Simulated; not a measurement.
**RaSn₃ in the AuCu3-type structure**

Method: PBEsol, scalar-relativistic; no spin polarisation; PAW, 600 eV, Γ-centred 6×6×6 mesh, 0.05 eV Gaussian smearing; PAW files: the program's generated set soft_2.

```
Ra Sn
1.0
     4.98991    0.00000    0.00000
     0.00000    4.98991    0.00000
     0.00000    0.00000    4.98991
Ra Sn
1 3
Direct
  0.00000 0.00000 0.00000
  0.00000 0.50000 0.50000
  0.50000 0.50000 0.00000
  0.50000 0.00000 0.50000
```

This is a trial structure made by placing the elements on a prototype's sites, so it needn't be the stable form.

Cell and atoms are those of this level's equilibrium.

The cell has space group Pm-3m (read at 0.01 Å). In it the stress is -0.02, -0.02, -0.02, 0.00, 0.00, 0.00 GPa and the largest force component 0.000 eV/Å. Each change below starts from this cell, without further relaxation. Stress is in GPa, positive in compression, in the order xx, yy, zz, yz, xz, xy; energies are counted from the cell above and are free energies with the smearing's entropy, which match forces and stress in a metal.

Q: One atom was moved along a Cartesian axis, and these forces appeared. Which atom, and about how far?
```
atom  Fx (eV/Å)     Fy     Fz
 Ra1      0.387  0.000  0.000
 Sn2     -0.099  0.000  0.000
 Sn3     -0.304  0.000  0.000
 Sn4      0.016  0.000  0.000
```

A: Atom 3 (Sn) is moved by 0.12 Å along x; the energy changes by 17.6 meV per cell.

Q: A single strain component, atoms carried along, gave the stress -1.25, -0.60, -0.60, 0.00, 0.00, 0.00. Which component, and about how large?

A: An engineering strain of 2 % in xx; the energy changes by 9.7 meV per cell.

Scalar-relativistic only: spin–orbit splittings of the heavy atoms' levels are missing.

Cost: 3 timed runs behind this (PBEsol single point; inputs of 4 atoms) took 9 to 16 s of wall time each, on 4 threads (processor not recorded). The program was a development build.
